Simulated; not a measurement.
A starting guess for ZrSi$_{2}$:

```xyz
6
Lattice="1.8650 -7.3600 0.0000 1.8650 7.3600 0.0000 0.0000 0.0000 3.6700" Properties=species:S:1:pos:R:3 pbc="T T T"
Si     1.8650    -6.4621     2.7525
Si     1.8650     6.4621     0.9175
Si     1.8650     3.6800     2.7525
Si     1.8650    -3.6800     0.9175
Zr     1.8650    -1.5309     2.7525
Zr     1.8650     1.5309     0.9175
```

What pressure and largest force component does DFT-LDA with PAW potentials find here?

-6.5 GPa and 0.93 eV/Å.

Cell and atoms are relaxed under the start's symmetry. What changes?

The volume shrinks by 4.5 % and the energy changes by -35 meV/atom; space group Cmcm. Structure at the end of this first relaxation, on a coarse k-mesh:
```xyz
6
Lattice="1.8272 -7.2493 0.0000 1.8272 7.2493 0.0000 0.0000 0.0000 3.6301" Properties=species:S:1:pos:R:3 pbc="T T T"
Si     1.8272    -6.4689     2.7226
Si     1.8272     6.4689     0.9075
Si     1.8272     3.6273     2.7226
Si     1.8272    -3.6273     0.9075
Zr     1.8272    -1.5223     2.7226
Zr     1.8272     1.5223     0.9075
```

The LDA relaxation kept the symmetry of its start. No spin polarisation was allowed.

Potentials: the later of the program's two PAW sets.
